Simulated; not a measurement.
Geometry optimisation: input, command and trajectory.

```yaml
crystal:
  lattice:
    - [4.7375626229, 0.0, 0.0]
    - [-2.3687813114, 4.1028495835, 0.0]
    - [0.0, 0.0, 10.4416384552]
  atoms:
    - { symbol: Hg, position: [0.3186779316, 0.3186779316, 0.0] }
    - { symbol: Hg, position: [0.0, 0.6813220684, 0.6666666667] }
    - { symbol: Hg, position: [0.6813220684, 0.0, 0.3333333333] }
    - { symbol: Sb, position: [0.486601702, 0.486601702, 0.5] }
    - { symbol: Sb, position: [0.0, 0.513398298, 0.1666666667] }
    - { symbol: Sb, position: [0.513398298, 0.0, 0.8333333333] }
basis:
  ecutwfc: 420
kpoints:
  mp_grid: { grid: [12, 12, 4] }
hamiltonian:
  xc: pbe
scf:
  occupations: { method: gaussian, width: 0.1 }
output:
  forces: true
  stress: true
  eigenvalues: true
relax:
  adjacent_minimum: "off"
  f_tol: 0.01
  max_steps: 60
  cell: { stress_tol: 0.1 }
```

```bash
dft run input.yaml --threads 1 --pin off --max-ram 2560MiB --backend cpu --events-out ev --progress --plain --runs-dir out
```

Level of theory: DFT PBE, scalar-relativistic, plane waves, PAW.

Of 10 frames 10 are shown, positions in Å and forces in eV/Å; the SCF threshold varies from step to step. Steps run on the plane waves of an earlier cell, with a Pulay correction in the pressure. The basis is chosen afresh for the last frame, the zero of the energies, and at times for earlier ones too; energy and pressure step there, also at an unchanged geometry. The mark taken_back stands on steps that the optimiser undid.

```xyz
6
Lattice="4.7376 0.0000 0.0000 -2.3688 4.1029 0.0000 0.0000 0.0000 10.4416" Properties=species:S:1:pos:R:3:forces:R:3 pbc="T T T" step=1 free_energy_over_end_meV_per_atom=118.67 pressure_GPa=-1.30
Hg    0.7549    1.3075    0.0000    0.0338    0.0585    0.0000
Hg   -1.6139    2.7954    6.9611    0.0338   -0.0585    0.0000
Hg    3.2278    0.0000    3.4805   -0.0675    0.0000    0.0000
Sb    1.1527    1.9965    5.2208   -0.2933   -0.5079    0.0000
Sb   -1.2161    2.1064    1.7403   -0.2933    0.5079    0.0000
Sb    2.4323    0.0000    8.7014    0.5865    0.0000    0.0000
6
Lattice="4.6232 0.0000 0.0000 -2.3116 4.0038 0.0000 0.0000 0.0000 10.1215" Properties=species:S:1:pos:R:3:forces:R:3 pbc="T T T" step=2 free_energy_over_end_meV_per_atom=51.47 pressure_GPa=-1.43
Hg    0.7464    1.2928    0.0000    0.0418    0.0724    0.0000
Hg   -1.5652    2.7110    6.7476    0.0418   -0.0724    0.0000
Hg    3.1304    0.0000    3.3738   -0.0836    0.0000    0.0000
Sb    1.0283    1.7811    5.0607   -0.1411   -0.2444    0.0000
Sb   -1.2833    2.2227    1.6869   -0.1411    0.2444    0.0000
Sb    2.5666    0.0000    8.4346    0.2822    0.0000    0.0000
6
Lattice="4.4492 0.0000 0.0000 -2.2246 3.8532 0.0000 0.0000 0.0000 9.6123" Properties=species:S:1:pos:R:3:forces:R:3 pbc="T T T" step=3 free_energy_over_end_meV_per_atom=25.62 pressure_GPa=2.22
Hg    0.7465    1.2930    0.0000   -0.0332   -0.0574    0.0000
Hg   -1.4781    2.5601    6.4082   -0.0332    0.0574    0.0000
Hg    2.9562    0.0000    3.2041    0.0663    0.0000    0.0000
Sb    0.9037    1.5653    4.8061   -0.1640   -0.2841    0.0000
Sb   -1.3209    2.2878    1.6020   -0.1640    0.2841    0.0000
Sb    2.6418    0.0000    8.0102    0.3280    0.0000    0.0000
6
Lattice="4.4858 0.0000 0.0000 -2.2429 3.8848 0.0000 0.0000 0.0000 9.7923" Properties=species:S:1:pos:R:3:forces:R:3 pbc="T T T" step=4 free_energy_over_end_meV_per_atom=14.21 pressure_GPa=-0.33
Hg    0.7562    1.3098    0.0000   -0.0347   -0.0601    0.0000
Hg   -1.4867    2.5750    6.5282   -0.0347    0.0601    0.0000
Hg    2.9734    0.0000    3.2641    0.0694    0.0000    0.0000
Sb    0.8799    1.5240    4.8962   -0.0327   -0.0567    0.0000
Sb   -1.3630    2.3608    1.6321   -0.0327    0.0567    0.0000
Sb    2.7261    0.0000    8.1603    0.0655    0.0000    0.0000
6
Lattice="4.3577 0.0000 0.0000 -2.1789 3.7739 0.0000 0.0000 0.0000 10.0765" Properties=species:S:1:pos:R:3:forces:R:3 pbc="T T T" step=5 free_energy_over_end_meV_per_atom=2.45 pressure_GPa=-0.11
Hg    0.7205    1.2479    0.0000   -0.0038   -0.0067    0.0000
Hg   -1.4584    2.5259    6.7177   -0.0038    0.0067    0.0000
Hg    2.9167    0.0000    3.3588    0.0077    0.0000    0.0000
Sb    0.7630    1.3215    5.0382   -0.0107   -0.0186    0.0000
Sb   -1.4159    2.4523    1.6794   -0.0107    0.0186    0.0000
Sb    2.8317    0.0000    8.3971    0.0215    0.0000    0.0000
6
Lattice="4.1994 0.0000 0.0000 -2.0997 3.6368 0.0000 0.0000 0.0000 10.5328" Properties=species:S:1:pos:R:3:forces:R:3 pbc="T T T" step=6 free_energy_over_end_meV_per_atom=7.28 pressure_GPa=1.70 taken_back
Hg    0.6933    1.2009    0.0000    0.1101    0.1908    0.0000
Hg   -1.4064    2.4360    7.0219    0.1101   -0.1908    0.0000
Hg    2.8128    0.0000    3.5109   -0.2203    0.0000    0.0000
Sb    0.6488    1.1237    5.2664    0.0999    0.1731    0.0000
Sb   -1.4510    2.5131    1.7555    0.0999   -0.1731    0.0000
Sb    2.9019    0.0000    8.7773   -0.1998    0.0000    0.0000
6
Lattice="4.2979 0.0000 0.0000 -2.1489 3.7221 0.0000 0.0000 0.0000 10.3313" Properties=species:S:1:pos:R:3:forces:R:3 pbc="T T T" step=7 free_energy_over_end_meV_per_atom=-0.47 pressure_GPa=-0.03
Hg    0.7133    1.2355    0.0000   -0.0022   -0.0038    0.0000
Hg   -1.4356    2.4866    6.8875   -0.0022    0.0038    0.0000
Hg    2.8713    0.0000    3.4438    0.0044    0.0000    0.0000
Sb    0.7301    1.2647    5.1656   -0.0088   -0.0152    0.0000
Sb   -1.4188    2.4574    1.7219   -0.0088    0.0152    0.0000
Sb    2.8376    0.0000    8.6094    0.0176    0.0000    0.0000
6
Lattice="4.2693 0.0000 0.0000 -2.1346 3.6973 0.0000 0.0000 0.0000 10.4598" Properties=species:S:1:pos:R:3:forces:R:3 pbc="T T T" step=8 free_energy_over_end_meV_per_atom=-1.07 pressure_GPa=0.01
Hg    0.7110    1.2316    0.0000    0.0015    0.0026    0.0000
Hg   -1.4236    2.4657    6.9732    0.0015   -0.0026    0.0000
Hg    2.8472    0.0000    3.4866   -0.0030    0.0000    0.0000
Sb    0.7117    1.2327    5.2299    0.0004    0.0006    0.0000
Sb   -1.4230    2.4646    1.7433    0.0004   -0.0006    0.0000
Sb    2.8459    0.0000    8.7165   -0.0007    0.0000    0.0000
6
Lattice="4.2568 0.0000 0.0000 -2.1284 3.6865 0.0000 0.0000 0.0000 10.5235" Properties=species:S:1:pos:R:3:forces:R:3 pbc="T T T" step=9 free_energy_over_end_meV_per_atom=-1.13 pressure_GPa=0.00
Hg    0.7102    1.2301    0.0000    0.0012    0.0021    0.0000
Hg   -1.4182    2.4564    7.0157    0.0012   -0.0021    0.0000
Hg    2.8364    0.0000    3.5078   -0.0024    0.0000    0.0000
Sb    0.7059    1.2227    5.2618    0.0030    0.0052    0.0000
Sb   -1.4225    2.4638    1.7539    0.0030   -0.0052    0.0000
Sb    2.8449    0.0000    8.7696   -0.0060    0.0000    0.0000
6
Lattice="4.2568 0.0000 0.0000 -2.1284 3.6865 0.0000 0.0000 0.0000 10.5235" Properties=species:S:1:pos:R:3:forces:R:3 pbc="T T T" step=10 free_energy_over_end_meV_per_atom=0.00 pressure_GPa=-0.02
Hg    0.7102    1.2301    0.0000    0.0012    0.0021    0.0000
Hg   -1.4182    2.4564    7.0157    0.0012   -0.0021    0.0000
Hg    2.8364    0.0000    3.5078   -0.0024    0.0000    0.0000
Sb    0.7059    1.2227    5.2618    0.0030    0.0052    0.0000
Sb   -1.4225    2.4638    1.7539    0.0030   -0.0052    0.0000
Sb    2.8449    0.0000    8.7696   -0.0060    0.0000    0.0000
```

The run took 11 min on 1 thread of Intel(R) Xeon(R) Platinum 8375C CPU @ 2.90GHz (Ice Lake), with other jobs on the host, peak memory 0.88 GiB.

Spin–orbit coupling is left out, which can shift energies with elements as heavy as these.